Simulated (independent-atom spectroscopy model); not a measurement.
**Electron backscattering and penetration of PrCoGe₂**

Material: PrCoGe₂, density 7.667 g/cm³ (from a DFT-relaxed cell). Monte Carlo simulation with 6000 electron tracks, free-atom Dirac elastic cross sections and the Joy-Luo stopping power; no straggling, secondaries or channelling.

Beam tilt 0° from the normal.

```
beam (keV)  backscatter coefficient  mean exit energy / beam energy  depth holding 99 % of tracks (nm)  median deposition depth (nm)  radius holding 90 % of exits (nm)
        10                     0.36                            0.72                                400                           120                                210
        20                     0.36                            0.72                               1200                           370                                680
        25                     0.36                            0.71                               1800                           530                                990
```

Run: 1.8 s of CPU time on 1 thread of Intel(R) Xeon(R) Processor @ 2.60GHz (shared host), peak memory 0.87 GiB.
